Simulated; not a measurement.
antiperovskite-structured Gd3InN

Method: HSE06, scalar-relativistic; collinear spin; PAW, 420 eV, 4×4×4 k-mesh, Gaussian smearing of 0.05 eV. The datasets are the program's generated set soft_2.

```
Gd In N
1.0
     4.88440    0.00000    0.00000
     0.00000    4.88440    0.00000
     0.00000    0.00000    4.88440
Gd In N
3 1 1
Cartesian
  0.0000 2.4422 2.4422
  2.4422 0.0000 2.4422
  2.4422 2.4422 0.0000
  0.0000 0.0000 0.0000
  2.4422 2.4422 2.4422
```

The start was a prototype's sites filled with these elements; the Crystallography Open Database holds the compound in this structure.

Magnetic state: ferromagnetic, site spin moments Gd 7.01; In -0.13; N -0.16 μB.

The volume is at zero pressure for this level.

The cell has space group Pm-3m (read at 0.01 Å). In it the stress is -0.13, -0.13, -0.13, 0.00, 0.00, 0.00 GPa and the largest force component 0.000 eV/Å. Each change below starts from this cell, without further relaxation. Stress is in GPa, positive in compression, in the order xx, yy, zz, yz, xz, xy; energies are counted from the cell above and are free energies with the smearing's entropy, which match forces and stress in a metal.

Question: One atom was moved along a Cartesian axis, and these forces appeared. Which atom, and about how far?
| atom | Fx (eV/Å) | Fy | Fz |
| --- | --- | --- | --- |
| Gd1 | 0.000 | 0.022 | 0.000 |
| Gd2 | 0.000 | 0.057 | 0.000 |
| Gd3 | 0.000 | 0.022 | 0.000 |
| In4 | 0.000 | 0.018 | 0.000 |
| N5 | 0.000 | -0.121 | 0.000 |

Answer: Atom 5 (N) is moved by 0.02 Å along y; the energy changes by 1.2 meV per cell.

Question: What stress follows from an engineering strain of 2 % in xy, atoms carried along?

Answer: -0.10, -0.10, -0.10, 0.00, 0.00, -1.13 GPa; the energy changes by 8.1 meV per cell.
The change of the stress over the strain gives a clamped-atom stiffness of about 57 GPa for this component.

Spin–orbit coupling, which matters for such heavy elements, is left out. The run wasn't fully tested for a lower electronic state. Pressures of hybrids are less tightly converged. For a metal under a hybrid functional this mesh is coarse. Site moments are of spin, integrated over atomic spheres. No antiparallel order was tried.

Time and hardware: 3 timed runs behind this (HSE06 single point; inputs of 5 atoms) took 2.8 to 9.3 min of wall time each, on 4 threads of Arm Neoverse V1. Launch command: `dft run input.yaml --threads 4 --pin off --max-ram 8192MiB --backend cpu --events-out ev --progress --plain --runs-dir out`. The hosts were shared, so the times are rough. The program was a development build.
